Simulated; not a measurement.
## Stress against strain in Hf

```yaml
crystal:
  lattice:
    - [0.00000, 2.22000, 2.22000]
    - [2.22000, 0.00000, 2.22000]
    - [2.22000, 2.22000, 0.00000]
  atoms:
    - { symbol: Hf, position: [0.00000, 0.00000, 0.00000] }
```

The geometry is COD entry 1534929, unchecked; take it as a test cell.

Spin–orbit coupling is left out, though it moves levels of the heavy atoms by tenths of an eV or more.

All numbers below come from DFT, LDA, all-electron LAPW, scalar-relativistic.

Settings: a Γ-centred 13×13×13 k mesh, Fermi–Dirac smearing of 0.03 eV, basis error target 1 meV/atom, no spin polarisation.

The strain is applied along the Cartesian axes of the cell as listed (the other components stay zero). Fractional coordinates are held (clamped ions).

σ is the change of stress from the unstrained cell, whose pressure is -5.48 GPa (positive in compression); in σ tension is positive, so slopes are stress–strain coefficients at that pressure. In a metal the k mesh adds noise.

Only quantities that a quadratic follows smoothly over the whole series are listed; rougher ones are left out.

| εxx = εyy | σzz (GPa) | σxx (GPa) |
| --- | --- | --- |
| -0.0300 | -5.74 | -7.00 |
| -0.0200 | -3.69 | -4.51 |
| -0.0100 | -1.83 | -2.15 |
| 0.0000 | 0.00 | 0.00 |
| 0.0200 | 3.33 | 3.81 |
| 0.0300 | 4.61 | 5.60 |

(1) Fit the series and read off the stiffness at zero strain.

(2) One run, at εxx = εyy = 0.0100, is withheld. Predict its row.

Results:

(1) Least-squares fits y = p0 + p1 x + p2 x² to the rows give σzz (GPa): p1 = 174, p2 = -620; σxx (GPa): p1 = 209, p2 = -780. So 2 C12 = 174 GPa and C11 + C12 = 209 GPa.

(2) The fits give 1.69, 2.01; the run gave 1.78, 1.95.

Run times: 7 timed runs behind this took 9.1 to 23 s of wall time each (median 20 s), on one thread of Arm Neoverse V1 or Intel Xeon 6975P-C (Granite Rapids). Launch command: `dft run input.yaml --threads 1 --pin off --max-ram 3072MiB --backend cpu --events-out ev --progress --plain --runs-dir out`. The hosts were shared with other jobs. The program was a development build.
